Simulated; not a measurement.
PbF$_{2}$:
```
CELL_PARAMETERS angstrom
      0.00000     2.98118     2.98118
      2.98118     0.00000     2.98118
      2.98118     2.98118     0.00000
ATOMIC_POSITIONS crystal
  Pb 0.00000 0.00000 0.00000
  F  0.25000 0.25000 0.25000
  F  0.75000 0.75000 0.75000
```

Relaxed with PBE+D3(BJ).

Problem. Give charges and volumes of the independent atoms from Bader basins, PBE+D3(BJ) (plane waves, PAW).

Solution. 

```json
[
 {"atom": "Pb1", "Bader charge (e)": "+1.58", "Bader volume (Å³)": "21.4"},
 {"atom": "F2", "Bader charge (e)": "-0.79", "Bader volume (Å³)": "15.3"}
]
```

Space group Fm-3m (fluorite). The PBE+D3(BJ) relaxation kept the symmetry of its start; phonons on a q-mesh show no instability. Spin–orbit coupling is left out wherever it is not named.

Potentials: the later of the program's two PAW sets.
